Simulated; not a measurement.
RuW:
```
RuW
1.0
    2.77076     0.00000     0.00000
    0.00000     2.77076     0.00000
    0.00000     0.00000     3.78989
Ru W
1 1
Cartesian
  1.38538   1.38538   1.89495
  0.00000   0.00000   0.00000
```

Relaxed with PBEsol. Special points in fractions of this cell's reciprocal vectors: Γ (0.000, 0.000, 0.000); X (0.000, 0.500, 0.000); M (0.500, 0.500, 0.000); Z (0.000, 0.000, 0.500); R (0.000, 0.500, 0.500); A (0.500, 0.500, 0.500).

### Question
List the band energies nearest the Fermi level at these points for PBEsol (plane waves, PAW).

### Answer
In eV from the Fermi level; about four levels below and three above (degenerate sets whole), none deeper than 8.9 eV; … stands for higher levels left out; points with the same levels are listed once.

| k | below | above |
|---|---|---|
| Γ | -5.44 -1.95 -1.95 -1.32 | 0.31 1.42 3.96 |
| X | -2.36 -2.23 -1.14 -0.34 | 0.67 2.36 … |
| M | -6.20 -6.09 -5.38 -5.38 | 2.05 2.43 3.27 3.27 |
| Z | -3.46 -1.17 -0.72 -0.72 | 0.17 0.64 … |
| R | -2.24 -2.15 -2.13 -1.09 | 0.88 0.93 2.19 |
| A | -3.11 -3.11 -2.47 -2.47 -0.48 | 1.73 2.05 6.22 |

Space group P4/mmm (L1₀ or tetragonal B2). A made-up cell: these elements were put on the sites of a structure type; neither database checked (COD, Materials Project) lists it. Whether it is the stable phase at ambient conditions was not checked. Symmetry was held in the PBEsol relaxation; whether a distortion lowers the energy is not shown. The run is not spin-polarised. Scalar-relativistic: spin–orbit coupling is off unless named, which matters more the heavier the elements.

Potentials: the earlier of the program's two PAW sets. The files were generated under PBE; for other functionals the program regenerates the frozen cores, and for LDA and PBEsol the local potential too.
